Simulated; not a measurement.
NiBi₃:
```xyz
4
Lattice="4.6492 0.0000 0.0000 0.0000 4.6492 0.0000 0.0000 0.0000 4.6492" Properties=species:S:1:pos:R:3 pbc="T T T"
Bi     0.0000     2.3246     2.3246
Bi     2.3246     2.3246     0.0000
Bi     2.3246     0.0000     2.3246
Ni     0.0000     0.0000     0.0000
```

Relaxed with PBEsol. Special points in fractions of this cell's reciprocal vectors: Γ (0.000, 0.000, 0.000); X (0.000, 0.500, 0.000); M (0.500, 0.500, 0.000); R (0.500, 0.500, 0.500).

Problem. List the band energies nearest the Fermi level at these points for PBEsol with spin–orbit coupling (plane waves, PAW).

Solution. In eV from the Fermi level; about four levels below and three above (degenerate sets whole), none deeper than 8.9 eV; points with the same levels are listed once.

```
k                                below                          above
-  -----------------------------------  -----------------------------
Γ  -0.82 -0.82 -0.82 -0.82 -0.55 -0.55            0.81 0.81 0.81 0.81
X              -0.47 -0.47 -0.18 -0.18            0.88 0.88 1.98 1.98
M              -0.49 -0.49 -0.47 -0.47            0.41 0.41 0.58 0.58
R  -0.70 -0.70 -0.70 -0.70 -0.66 -0.66  3.95 3.95 4.04 4.04 4.04 4.04
```

Space group Pm-3m (Cu3Au type). A made-up cell: these elements were put on the sites of a structure type; neither database checked (COD, Materials Project) lists it. Its standing as an ambient phase is unchecked. Symmetry was held in the PBEsol relaxation. At this level the phase is dynamically unstable (imaginary phonons). The workflow began spin-polarised and lost its moments.

Potentials: the earlier of the program's two PAW sets. The files were generated under PBE; for other functionals the program regenerates the frozen cores, and for LDA and PBEsol the local potential too.
